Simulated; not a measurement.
An input:

Input:
```yaml
crystal:
  lattice:
    - [1.6306098829, 0.9414330548, 4.7153861215]
    - [-1.6306098829, 0.9414330548, 4.7153861215]
    - [0.0, -1.8828661097, 4.7153861215]
  atoms:
    - { symbol: Mg, position: [0.0, 0.0, 0.0] }
    - { symbol: C, position: [0.5, 0.5, 0.5] }
    - { symbol: N, position: [0.413097797, 0.413097797, 0.413097797] }
    - { symbol: N, position: [0.586902203, 0.586902203, 0.586902203] }
kpoints:
  mp_grid: { grid: [9, 9, 9] }
basis: { xc_grid: 2 }
hamiltonian:
  xc: pbesol
  pseudopotentials: { kind: paw }
scf:
  occupations: { method: fixed }
output:
  optics: { e_range: [0.0, 15.0], de: 0.05, sigma: 0.1, bands: { spectra_wanted_up_to: 12 eV } }
```

**Question.** How many symmetry operations and irreducible k-points will the run report?

**Answer.** 12 operations, 85 of 729 k-points.

**Question.** With a cutoff of 420 eV, how many plane waves at Γ?

**Answer.** 861.

It took roughly 80 core-seconds on shared server cores.

Space group R-3m. The workflow started from a Materials Project entry (that database holds measured and hypothetical structures alike); the Crystallography Open Database copy checked does not list it. Its standing as an ambient phase is unchecked. The cell was relaxed with PBEsol under the symmetry of its start; of distortions, only those at the zone centre were tested.

Potentials: the later of the program's two PAW sets.

The program is a plane-wave DFT code.
